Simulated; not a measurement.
From formation energies to a reaction energy: ZnS3

Theory: DFT PBE, scalar-relativistic, plane waves, PAW. All cells share a 420 eV cutoff and Γ-centred k meshes spaced at most about 0.3 Å⁻¹ (about 0.25 or finer for metals, 2π included). No spin polarisation.

Formation energies are uncorrected and refer to the elements' standard structures at the same level.

All energies are static (0 K, no zero-point motion). The reference form of S is held partly by dispersion forces, which this level lacks.

A trial structure of ZnS3 (reached from: random cell; relaxed: space group Im-3m (No. 229), a = 5.108 Å) has a formation energy of 0.035 eV/atom. At its composition the lowest mixture among the elements and 1 reference phase computed alike (others may be missing) consists of these:

| phase | source | ΔE_f (eV/atom) |
| --- | --- | --- |
| S (solid) | element | -0.001 |
| ZnS (F-43m) | COD | -0.822 |

The lowest database cell of S (-0.001) lies slightly below the reference, hence the non-zero entry.

Question: Write the balanced decomposition and find its energy per atom, per formula unit and per mole of formula units.

Answer: Balancing Zn and S gives ZnS3 → 2 S + ZnS. The left side holds 4 atoms, and the products take 2/4 (S) and 2/4 (ZnS) of them. The mixture therefore lies at 2/4 × (-0.001) + 2/4 × (-0.822) = -0.412 eV/atom. The reaction energy is -0.412 − (0.035) = -0.447 eV/atom. Times 4 atoms that is -1.788 eV per ZnS3, and times 96.485 it is -173 kJ per mole of ZnS3. Decomposition is downhill, so the trial structure is unstable against this mixture.
